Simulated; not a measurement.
A relaxation computed with an electronic-structure code, from input to last step.

```yaml
crystal:
  lattice:
    - [5.3860552702, 0.0, 0.0]
    - [0.0, 3.5643012817, 0.0]
    - [0.0, 0.0, 5.4992076918]
  atoms:
    - { symbol: "Y", position: [0.75, 0.0, 0.687] }
    - { symbol: "Y", position: [0.25, 0.0, 0.313] }
    - { symbol: In, position: [0.75, 0.5, 0.188] }
    - { symbol: In, position: [0.25, 0.5, 0.812] }
basis:
  ecutwfc: 420
kpoints:
  mp_grid: { grid: [4, 6, 4] }
hamiltonian:
  xc: pbe
scf:
  occupations: { method: gaussian, width: 0.1 }
  lower_state_search: "off"
output:
  forces: true
  stress: true
  eigenvalues: true
relax:
  adjacent_minimum: "off"
  f_tol: 0.04
  max_steps: 70
  cell: { stress_tol: 0.4 }
```

```bash
dft run input.yaml --threads 1 --pin off --max-ram 2560MiB --backend cpu --events-out ev --progress --plain --runs-dir out
```

The calculation used DFT PBE, scalar-relativistic, plane waves, PAW.

Of 6 frames 5 are shown, positions in Å and forces in eV/Å; the SCF threshold varies from step to step. Steps run on the plane waves of an earlier cell, with a Pulay correction in the pressure. The basis is chosen afresh for the last frame, the zero of the energies, and at times for earlier ones too; energy and pressure step there, also at an unchanged geometry.

```xyz
4
Lattice="5.3861 0.0000 0.0000 0.0000 3.5643 0.0000 0.0000 0.0000 5.4992" Properties=species:S:1:pos:R:3:forces:R:3 pbc="T T T" step=1 free_energy_over_end_meV_per_atom=39.12 pressure_GPa=0.35
Y     4.0395    0.0000    3.7780    0.0000    0.0000    0.5069
Y     1.3465    0.0000    1.7213    0.0000    0.0000   -0.5069
In    4.0395    1.7822    1.0339    0.0000    0.0000    0.0824
In    1.3465    1.7822    4.4654    0.0000    0.0000   -0.0824
4
Lattice="5.3706 0.0000 0.0000 0.0000 3.5748 0.0000 0.0000 0.0000 5.5232" Properties=species:S:1:pos:R:3:forces:R:3 pbc="T T T" step=2 free_energy_over_end_meV_per_atom=14.93 pressure_GPa=0.32
Y     4.0280    0.0000    3.9901    0.0000    0.0000   -0.2358
Y     1.3427    0.0000    1.5331    0.0000    0.0000    0.2358
In    4.0280    1.7874    1.1523    0.0000    0.0000    0.3525
In    1.3427    1.7874    4.3709    0.0000    0.0000   -0.3525
4
Lattice="5.3803 0.0000 0.0000 0.0000 3.6164 0.0000 0.0000 0.0000 5.4793" Properties=species:S:1:pos:R:3:forces:R:3 pbc="T T T" step=3 free_energy_over_end_meV_per_atom=4.76 pressure_GPa=0.01
Y     4.0352    0.0000    3.9965    0.0000    0.0000    0.0145
Y     1.3451    0.0000    1.4828    0.0000    0.0000   -0.0145
In    4.0352    1.8082    1.2392    0.0000    0.0000    0.0677
In    1.3451    1.8082    4.2401    0.0000    0.0000   -0.0677
4
Lattice="5.3845 0.0000 0.0000 0.0000 3.6814 0.0000 0.0000 0.0000 5.3925" Properties=species:S:1:pos:R:3:forces:R:3 pbc="T T T" step=4 free_energy_over_end_meV_per_atom=0.58 pressure_GPa=-0.14
Y     4.0384    0.0000    4.0046    0.0000    0.0000    0.0871
Y     1.3461    0.0000    1.3879    0.0000    0.0000   -0.0871
In    4.0384    1.8407    1.3155    0.0000    0.0000   -0.0487
In    1.3461    1.8407    4.0770    0.0000    0.0000    0.0487
4
Lattice="5.3692 0.0000 0.0000 0.0000 3.6914 0.0000 0.0000 0.0000 5.3700" Properties=species:S:1:pos:R:3:forces:R:3 pbc="T T T" step=6 free_energy_over_end_meV_per_atom=0.00 pressure_GPa=0.10
Y     4.0269    0.0000    4.0211    0.0000    0.0000   -0.0007
Y     1.3423    0.0000    1.3489    0.0000    0.0000    0.0007
In    4.0269    1.8457    1.3344    0.0000    0.0000    0.0060
In    1.3423    1.8457    4.0355    0.0000    0.0000   -0.0060
```

The start puts this composition into another compound's structure type, which needn't suit it. At the end the space group is P4/mmm (tolerance 0.05 Å).

It took 36 s on 1 thread of Arm Neoverse V2, on a shared host, peak memory 0.41 GiB.

The k mesh is coarse.